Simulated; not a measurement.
## Stability checks on a candidate for HgF₂

It comes from a database structure that was distorted and then relaxed.

Level of theory: DFT PBE, scalar-relativistic, plane waves, PAW. Settings of the last relaxation (3-atom cell): 420 eV, 8×8×8 k points, Gaussian smearing of 0.02 eV, no spin polarisation.

```
Hg F
1.0
     0.00000    2.82251    2.82251
     2.82251    0.00000    2.82251
     2.82251    2.82251    0.00000
Hg F
1 2
Direct
  0.00000 0.00000 0.00000
  0.75000 0.75000 0.75000
  0.25000 0.25000 0.25000
```

The zero of energy is the elements' standard structures at the same level (F₂ as a molecule); no fitted shifts are applied. The references include crystalline Hg.

**Question.** These tests were run: energy against the elements; phonons on a 2×2×2 q mesh. What do they show?

**Answer.**

```csv
test,result
energy against the elements,−1.395 eV/atom
phonons on a 2×2×2 q mesh,"no imaginary mode on the mesh, but the interpolation dips to 84i cm⁻¹ between its points"
```

It fails none of these tests outright. Competing phases weren't compared here. Undecided within the accuracy: phonons on a 2×2×2 q mesh.

These runs have no spin–orbit coupling, which can matter for Hg. The run for the phonons used an 8×8×8 k mesh.

Wall times, where recorded: PBE single point (3 atoms), 2.1 s; PBE cell relaxation (2 runs, 3 atoms), 4.7 to 16 s each; PBE phonon run, 2.7 min. They ran on one thread of Arm Neoverse V2. The times give a sense of scale, and aren't a controlled comparison. The hosts were shared with other jobs. The program was a development build.
